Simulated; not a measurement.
A run. Input:

Input:
```yaml
crystal:
  lattice:
    - [2.7223427023, 0.0, 0.0]
    - [-1.3611713511, 2.357617938, 0.0]
    - [0.0, 0.0, 4.2912219884]
  atoms:
    - { symbol: Ru, position: [0.3333333333, 0.6666666667, 0.75] }
    - { symbol: Ru, position: [0.6666666667, 0.3333333333, 0.25] }
kpoints:
  mp_grid: { grid: [17, 17, 10] }
basis: { xc_grid: 2 }
hamiltonian:
  xc: pbe
  pseudopotentials: { kind: paw }
scf:
  occupations: { method: gaussian, width: 0.1 }
relax:
  f_tol: 0.01
  max_steps: 60
  cell: { stress_tol: 0.015 }
output: { eigenvalues: true }
```

Output (shortened):

```
Pseudopotential: Ru, paw, valence charge 16
Functional definition: PBE
Crystal: 2 atoms, lattice volume = 27.542 Å³
Basis set: ecut = 420 eV, 537 PW (Γ), exchange–correlation on 40×40×60 points (8 copies of the dense FFT grid, shifted against one another)
Bands: 20, of which v1, the nominal top of the filled ones, is band 16 counted from 1 (15 counted from 0)
Symmetry: 24 space group operations
Space group: P63/mmc (ITA 194), of the structure as read, at distance tolerance 3.0e-5 Å
k-points: 198 of 2890
SCF iter   1: F=—  HF=-11757.372216 eV  |F-HF|=—  |Δ(HF+E_count)|=         —  Δρ=6.42e-3  dr2=2.34e-3  ethr=1.77e-3  ⟨swp⟩=5.0  Hψ=15285  notcnv=0
preconditioner: auto → none
SCF iter   2: F=—  HF=-11757.374801 eV  |F-HF|=—  |Δ(HF+E_count)|=   2.58e-3  Δρ=3.78e-3  dr2=8.36e-4  ethr=7.31e-6  ⟨swp⟩=2.0  Hψ=8640  notcnv=0
SCF iter   3: F=—  HF=-11757.375903 eV  |F-HF|=—  |Δ(HF+E_count)|=   1.10e-3  Δρ=2.40e-4  dr2=3.17e-6  ethr=2.61e-6  ⟨swp⟩=2.0  Hψ=5418  notcnv=0
SCF iter   4: F=—  HF=-11757.375870 eV  |F-HF|=—  |Δ(HF+E_count)|=   3.25e-5  Δρ=1.03e-4  dr2=5.51e-7  ethr=9.89e-9  ⟨swp⟩=2.0  Hψ=7122  notcnv=0
iter 5 did not close the SCF: its close was put off for the readings that it lacked (scf_convergence_deferred on its scf_iter line)
SCF iter   5: F=-11757.375871 eV  HF=-11757.375871 eV  |F-HF|=6.53e-8  |Δ(HF+E_count)|=   9.82e-7  Δρ=2.04e-5  dr2=8.08e-8  ethr=1.72e-9  ⟨swp⟩=2.0  Hψ=7097  notcnv=0
SCF iter   6: F=-11757.375871 eV  HF=-11757.375871 eV  |F-HF|=1.74e-9  |Δ(HF+E_count)|=   2.25e-8  Δρ=3.34e-6  dr2=2.58e-9  ethr=2.53e-10  ⟨swp⟩=2.6  Hψ=15029  notcnv=0
SCF 1 converged in 6 iterations: F = -11757.375871 eV  dr2 = 2.58e-9
relax step   1: F+E_penalty+E_count = -11757.37587100 eV  Δ(F+E_penalty+E_count) = +0.000e0 eV  max|allowed force component| = 2.313e-17 eV/Å  Δτ_max = 0.0000 Å  P = -0.024 GPa  Ω = 27.542 Å³  (6 SCF iters, dr2 threshold 1.00e-7 eV, accepted)
Crystal: 2 atoms, lattice volume = 27.531 Å³
iter 1 solved again at ethr=4.48e-8 eV; its pass at ethr=3.10e-3 eV (dr2=1.43e-5 eV) is discarded
SCF iter   1: F=—  HF=-11757.375940 eV  |F-HF|=—  |Δ(HF+E_count)|=         —  Δρ=1.87e-4  dr2=4.15e-6  ethr=4.48e-8  ⟨swp⟩=3.1  Hψ=21546  notcnv=0
preconditioner: auto → none
SCF iter   2: F=—  HF=-11757.375904 eV  |F-HF|=—  |Δ(HF+E_count)|=   3.57e-5  Δρ=8.58e-5  dr2=7.26e-7  ethr=1.30e-8  ⟨swp⟩=1.9  Hψ=5164  notcnv=0
iter 3 did not close the SCF: its close was put off for the readings that it lacked (scf_convergence_deferred on its scf_iter line)
SCF iter   3: F=-11757.375904 eV  HF=-11757.375904 eV  |F-HF|=1.62e-8  |Δ(HF+E_count)|=   2.10e-8  Δρ=1.32e-5  dr2=3.01e-8  ethr=2.27e-9  ⟨swp⟩=1.9  Hψ=5960  notcnv=0
iter 4 did not close the SCF: its close was put off for the readings that it lacked (scf_convergence_deferred on its scf_iter line)
SCF iter   4: F=-11757.375904 eV  HF=-11757.375904 eV  |F-HF|=2.02e-10  |Δ(HF+E_count)|=   4.53e-9  Δρ=2.89e-6  dr2=4.93e-10  ethr=9.40e-11  ⟨swp⟩=3.0  Hψ=7241  notcnv=0
iter 5 did not close the SCF: its close was put off for the readings that it lacked (scf_convergence_deferred on its scf_iter line)
SCF iter   5: F=-11757.375904 eV  HF=-11757.375904 eV  |F-HF|=7.28e-12  |Δ(HF+E_count)|=  2.38e-10  Δρ=2.04e-7  dr2=2.98e-12  ethr=1.54e-12  ⟨swp⟩=2.4  Hψ=5508  notcnv=0
SCF iter   6: F=-11757.375904 eV  HF=-11757.375904 eV  |F-HF|=3.64e-12  |Δ(HF+E_count)|=  5.46e-12  Δρ=3.39e-8  dr2=9.47e-14  ethr=1.00e-12  ⟨swp⟩=1.0  Hψ=8712  notcnv=0
SCF 2 converged in 6 iterations: F = -11757.375904 eV  dr2 = 9.47e-14
relax step   2: F+E_penalty+E_count = -11757.37590420 eV  Δ(F+E_penalty+E_count) = -3.320e-5 eV  max|allowed force component| = 3.932e-17 eV/Å  Δτ_max = 0.0000 Å  P = +0.069 GPa  Ω = 27.531 Å³  energy of the carried Pulay correction = +3.453e-6 eV  (6 SCF …
Crystal: 2 atoms, lattice volume = 27.539 Å³
iter 1 solved again at ethr=7.24e-9 eV; its pass at ethr=3.10e-3 eV (dr2=2.32e-6 eV) is discarded
SCF iter   1: F=—  HF=-11757.375960 eV  |F-HF|=—  |Δ(HF+E_count)|=         —  Δρ=7.61e-5  dr2=7.61e-7  ethr=7.24e-9  ⟨swp⟩=3.1  Hψ=21028  notcnv=0
preconditioner: auto → none
SCF iter   2: F=—  HF=-11757.375925 eV  |F-HF|=—  |Δ(HF+E_count)|=   3.53e-5  Δρ=3.45e-5  dr2=1.19e-7  ethr=2.38e-9  ⟨swp⟩=2.3  Hψ=5527  notcnv=0
iter 3 did not close the SCF: its close was put off for the readings that it lacked (scf_convergence_deferred on its scf_iter line)
SCF iter   3: F=-11757.375925 eV  HF=-11757.375925 eV  |F-HF|=2.92e-9  |Δ(HF+E_count)|=   1.71e-9  Δρ=6.28e-6  dr2=6.53e-9  ethr=3.72e-10  ⟨swp⟩=1.7  Hψ=5569  notcnv=0
iter 4 did not close the SCF: its close was put off for the readings that it lacked (scf_convergence_deferred on its scf_iter line)
SCF iter   4: F=-11757.375925 eV  HF=-11757.375925 eV  |F-HF|=4.00e-11  |Δ(HF+E_count)|=  7.86e-10  Δρ=1.26e-6  dr2=9.01e-11  ethr=2.04e-11  ⟨swp⟩=2.4  Hψ=6289  notcnv=0
iter 5 did not close the SCF: its close was put off for the readings that it lacked (scf_convergence_deferred on its scf_iter line)
SCF iter   5: F=-11757.375925 eV  HF=-11757.375925 eV  |F-HF|=0.00e0  |Δ(HF+E_count)|=  3.82e-11  Δρ=7.20e-8  dr2=4.39e-13  ethr=1.00e-12  ⟨swp⟩=1.5  Hψ=4142  notcnv=0
SCF iter   6: F=-11757.375925 eV  HF=-11757.375925 eV  |F-HF|=7.28e-12  |Δ(HF+E_count)|=  5.46e-12  Δρ=1.91e-8  dr2=3.26e-14  ethr=1.00e-12  ⟨swp⟩=1.1  Hψ=8744  notcnv=0
SCF 3 converged in 6 iterations: F = -11757.375925 eV  dr2 = 3.26e-14
relax step   3: F+E_penalty+E_count = -11757.37592468 eV  Δ(F+E_penalty+E_count) = -2.048e-5 eV  max|allowed force component| = 9.252e-18 eV/Å  Δτ_max = 0.0000 Å  P = -0.006 GPa  Ω = 27.539 Å³  energy of the carried Pulay correction = +6.424e-7 eV  (6 SCF …
Crystal: 2 atoms, lattice volume = 27.539 Å³
iter 1 solved again at ethr=1.38e-8 eV; its pass at ethr=3.10e-3 eV (dr2=4.41e-6 eV) is discarded
SCF iter   1: F=—  HF=-11757.375959 eV  |F-HF|=—  |Δ(HF+E_count)|=         —  Δρ=1.01e-5  dr2=1.11e-9  ethr=1.38e-8  ⟨swp⟩=3.0  Hψ=27886  notcnv=0
preconditioner: auto → none
SCF iter   2: F=—  HF=-11757.375924 eV  |F-HF|=—  |Δ(HF+E_count)|=   3.48e-5  Δρ=4.80e-6  dr2=1.67e-10  ethr=3.47e-12  ⟨swp⟩=3.0  Hψ=9430  notcnv=0
SCF iter   3: F=—  HF=-11757.375924 eV  |F-HF|=—  |Δ(HF+E_count)|=   9.57e-9  Δρ=1.15e-6  dr2=1.63e-11  ethr=1.00e-12  ⟨swp⟩=1.0  Hψ=3988  notcnv=0
iter 4 did not close the SCF: its close was put off for the readings that it lacked (scf_convergence_deferred on its scf_iter line)
SCF iter   4: F=-11757.375924 eV  HF=-11757.375924 eV  |F-HF|=1.09e-11  |Δ(HF+E_count)|=  5.49e-10  Δρ=1.84e-7  dr2=8.84e-13  ethr=1.00e-12  ⟨swp⟩=1.0  Hψ=3960  notcnv=0
iter 5 did not close the SCF: its close was put off for the readings that it lacked (scf_convergence_deferred on its scf_iter line)
SCF iter   5: F=-11757.375924 eV  HF=-11757.375924 eV  |F-HF|=0.00e0  |Δ(HF+E_count)|=  1.82e-11  Δρ=2.35e-8  dr2=3.95e-14  ethr=1.00e-12  ⟨swp⟩=1.0  Hψ=3960  notcnv=0
iter 6 did not close the SCF: its close was put off for the readings that it lacked (scf_convergence_deferred on its scf_iter line)
SCF iter   6: F=-11757.375924 eV  HF=-11757.375924 eV  |F-HF|=0.00e0  |Δ(HF+E_count)|=  3.64e-12  Δρ=9.34e-9  dr2=2.10e-14  ethr=1.00e-12  ⟨swp⟩=1.0  Hψ=3960  notcnv=0
iter 7 did not close the SCF: its close was put off for the readings that it lacked (scf_convergence_deferred on its scf_iter line)
SCF iter   7: F=-11757.375924 eV  HF=-11757.375924 eV  |F-HF|=0.00e0  |Δ(HF+E_count)|=  3.64e-12  Δρ=3.79e-9  dr2=3.45e-15  ethr=1.00e-12  ⟨swp⟩=1.0  Hψ=3960  notcnv=0
SCF iter   8: F=-11757.375924 eV  HF=-11757.375924 eV  |F-HF|=5.46e-12  |Δ(HF+E_count)|=  5.46e-12  Δρ=2.08e-9  dr2=1.02e-15  ethr=1.00e-12  ⟨swp⟩=2.0  Hψ=11681  notcnv=0
SCF 4 converged in 8 iterations: F = -11757.375924 eV  dr2 = 1.02e-15
relax step   4: F+E_penalty+E_count = -11757.37592382 eV  Δ(F+E_penalty+E_count) = +8.598e-7 eV  max|allowed force component| = 2.776e-17 eV/Å  Δτ_max = 0.0000 Å  P = -0.006 GPa  Ω = 27.539 Å³  stress off target by 6.46e-3 GPa  SCF on the basis re-selected at …
basis re-selected at this cell: Δ(F+E_penalty+E_count) = +8.598e-7 eV, ΔP = +0.000 GPa vs the last step
the relaxation is at rest under the 24 symmetry operations that the run kept from its start: a minimum is not shown …
SCF converged after 8 iterations
Stability not checked: this state was not tested for a lower state beside it, because too few of the mixer's solves of this state at the end of the SCF gave a …
Free energy (F): -11757.375924 eV
Harris-Foulkes:  -11757.375924 eV  (|F-HF|=5.46e-12)
Internal energy: -11757.364144 eV  (E = F + TS)
E sigma→0 (E₀):  -11757.370034 eV
Entropy (-TS):   -0.011780 eV (-5.890 meV/atom)
Fermi energy:    23.137371 eV
--- Per-component energies (eV) ---
  E_band       = -117.797493
  E_kinetic    = 1027.589892
  E_local      = -2544.649464  (includes V_loc(G=0)·N_el)
  E_nonlocal   = 685.763234
  E_hartree    = 817.428620
  E_xc         = -380.995990
  E_vxc        = -478.322342  (∫ρ·V_xc dr)
  E_paw        = -6921.270638  (= ΣΔE_a)
  E_vpaw       = -443.035673  (= ΣTr[D̂ρ^β])
  E_aug_tail   = -0.000377  (compensation charges beyond the density's cutoff)
  E_ewald      = -4441.229418
  E_smearing   = -0.011780  (= −TS)
  E_closure    =  0.000000  (closes the sum)
  Σ components = -11757.375924   (vs F -11757.375924, Δ=0.00e0)
  [band-id]    e_kinetic+e_local+e_nonlocal+2·e_hartree+e_vxc+e_vpaw+e_augmentation_tail = -117.797492   (vs E_band -117.797493, Δ=1.81e-6)
--- Forces (eV/Å), atoms counted from 1 ---
  atom   1  Ru     0.00000000     0.00000000     0.00000000
  atom   2  Ru     0.00000000     0.00000000     0.00000000
  max |Σ_I F_I| component: 0.00e0 eV/Å
--- Stress (GPa, compression-positive) ---
       -0.005197       0.000000       0.000000
        0.000000      -0.005197       0.000000
        0.000000       0.000000      -0.006457
  P = ⅓ Tr σ = -0.0056 GPa (-0.056 kbar)
--- Band table (eV; the first three rows and the last of 198) ---
  k-point 0: bands = ["-49.9923", "-49.7971", "-20.4554", "-19.5671", "-19.5671", "-19.4019", "-19.4019", "-19.3550", "15.2178", "17.0229", "20.5702", "20.5702", "20.7691", "21.2415", "21.2415", "21.7379", "21.7379", "24.2767", "24.2767", "24.4244"]
  k-point 1: bands = ["-49.9876", "-49.8019", "-20.4297", "-19.5631", "-19.5631", "-19.4060", "-19.4060", "-19.3833", "15.3290", "17.0596", "20.5007", "20.5007", "20.7135", "21.1753", "21.1753", "21.8944", "21.8944", "24.0457", "24.2837", "24.2837"]
  k-point 2: bands = ["-49.9739", "-49.8160", "-20.3546", "-19.5515", "-19.5515", "-19.4648", "-19.4178", "-19.4178", "15.6500", "17.1575", "20.3791", "20.3791", "20.5654", "21.0028", "21.0028", "22.2680", "22.2680", "23.1284", "24.2753", "24.2753"]
  k-point 197: bands = ["-49.7843", "-49.7843", "-20.2325", "-20.2325", "-19.9616", "-19.9616", "-19.5463", "-19.5463", "18.4252", "18.4252", "19.1533", "19.1533", "20.4402", "20.4402", "21.9906", "21.9906", "24.3391", "24.3391", "31.0972", "31.0972"]
--- Relaxed structure (3 steps of the walk, 3 accepted, 1 SCFs on fresh bases) ---
  F+E_penalty+E_count = -11757.37592382 eV   max|allowed force component| = 2.776e-17 eV/Å   (the final SCF, on the basis selected at the relaxed cell)
  cell:  # Å, volume = 27.5386 Å³
    - [2.7208865717804533, -2.8852116241631185e-11, 0.0]
    - [-1.36044328586524, 2.3563568919922497, 0.0]
    - [0.0, 0.0, 4.295266490016842]
  atoms:
    - { symbol: Ru, position: [0.3333333333333333, 0.6666666666666666, 0.75] }
    - { symbol: Ru, position: [0.6666666666666667, 0.33333333333333337, 0.25] }
```

Cost: very roughly 20 core-seconds on shared cores.

Space group P6_3/mmc (hcp (Mg type)). Symmetry was held in the PBE relaxation. No spin polarisation was allowed. Scalar-relativistic: spin–orbit coupling is off unless named, which matters more the heavier the elements.

Potentials: the later of the program's two PAW sets.

The program is a plane-wave DFT code.
